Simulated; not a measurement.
## La and Bi sharing the La sites of LaAl5Ni2

Level of theory: PBE, no spin polarisation, scalar-relativistic; plane waves to 420 eV (PAW set soft_2), k-mesh 4×4×2.

End member LaAl5Ni2, relaxed:

```
CELL_PARAMETERS angstrom
-8.05934 0.00000 0.00000
4.02967 -7.05955 0.00000
0.00000 0.00000 9.71080
ATOMIC_POSITIONS crystal
Al 0.25000 0.00000 0.50000
Al 0.25000 0.50000 0.00000
Al 0.75000 0.00000 0.50000
Al 0.75000 0.50000 0.00000
Al 0.40519 0.81038 0.65965
Al 0.40519 0.31038 0.15965
Al 0.90519 0.81038 0.65965
Al 0.90519 0.31038 0.15965
Al 0.40519 0.81038 0.34035
Al 0.40519 0.31038 0.84035
Al 0.90519 0.81038 0.34035
Al 0.90519 0.31038 0.84035
Al 0.09481 0.68962 0.15965
Al 0.09481 0.18962 0.65965
Al 0.59481 0.68962 0.15965
Al 0.59481 0.18962 0.65965
Al 0.09481 0.68962 0.84035
Al 0.09481 0.18962 0.34035
Al 0.59481 0.68962 0.84035
Al 0.59481 0.18962 0.34035
La 0.00000 0.50000 0.50000
La 0.00000 0.00000 0.00000
La 0.50000 0.50000 0.50000
La 0.50000 0.00000 0.00000
Ni 0.25000 0.50000 0.23597
Ni 0.25000 0.00000 0.73597
Ni 0.75000 0.50000 0.23597
Ni 0.75000 0.00000 0.73597
Ni 0.25000 0.00000 0.26403
Ni 0.25000 0.50000 0.76403
Ni 0.75000 0.00000 0.26403
Ni 0.75000 0.50000 0.76403
```

The end members, relaxed in this structure: La: 17.27 Å³ an atom; Bi: 16.58 Å³ an atom. The 4 La sites of a small cell are then shared in one or more ways, and cell and atoms relax.

Q: What does mixing cost, and does the volume follow the mean of the end members?

A: 

```json
{"sites taken": "3 La, 1 Bi", "mixing energy (meV a mixed site)": "73", "volume (Å³ an atom)": "17.20", "volume over the mean of the ends (%)": "0.6"}
{"sites taken": "1 La, 3 Bi", "mixing energy (meV a mixed site)": "65", "volume (Å³ an atom)": "16.77", "volume over the mean of the ends (%)": "0.1"}
```

Every mixed cell lies above the end members, so without entropy the two would rather stay apart in this structure. As a regular solution, energy = Ω x (1 − x), this gives Ω of 349 to 387 meV a site, by these few small cells.

One relaxed mixed cell (LaAl20Ni8Bi3):

```
mixed
1.0
    -7.6883   -0.0006    0.0000
     3.8436   -7.5154    0.0000
     0.0000    0.0000    9.2851
Al Bi La Ni
20 3 1 8
Direct
  0.2505 0.0012 0.5003
  0.2425 0.4854 0.0003
  0.7502 0.0010 0.5002
  0.7581 0.5168 0.0003
  0.4053 0.8112 0.6520
  0.4129 0.3149 0.1605
  0.9075 0.8152 0.6567
  0.9016 0.3151 0.1606
  0.4054 0.8111 0.3486
  0.4129 0.3150 0.8398
  0.9074 0.8152 0.3438
  0.9015 0.3149 0.8402
  0.0990 0.6871 0.1607
  0.0931 0.1869 0.6568
  0.5877 0.6873 0.1605
  0.5954 0.1910 0.6520
  0.0991 0.6873 0.8401
  0.0933 0.1869 0.3438
  0.5877 0.6871 0.8398
  0.5953 0.1910 0.3486
  0.0004 0.5011 0.5008
  0.5003 0.5010 0.4997
  0.5002 0.0010 0.0003
  0.0003 0.0010 0.0003
  0.2499 0.5000 0.2531
  0.2559 0.0012 0.7534
  0.7508 0.5022 0.2532
  0.7448 0.0010 0.7534
  0.2558 0.0010 0.2471
  0.2497 0.5000 0.7474
  0.7448 0.0011 0.2471
  0.7510 0.5022 0.7474
```

Caveats: a metal with Cr, Mn, Fe, Co or Ni was run without spin, and may be magnetic; a small cell repeats its arrangement periodically, so this isn't a truly random crystal; the end members kept the symmetry of the structure while the mixed cells were free to distort, which can lower these; the end members relaxed to cells of unlike shape, which enters the mixing energy; an end member made by putting another element on the site need not exist, and other phases weren't compared.

Wall times, where recorded: PBE single point (2 runs, 32 atoms), 11 to 20 s each; PBE cell relaxation (4 runs, 8 to 32 atoms), 37 s to 8.4 min each. They ran on 8 threads of Arm Neoverse V1. Launch command: `dft run input.yaml --threads 8 --pin off --max-ram 14336MiB --backend cpu --events-out ev --progress --plain --runs-dir out`. This isn't a like-for-like benchmark. The hosts were shared, and the program was a development build.
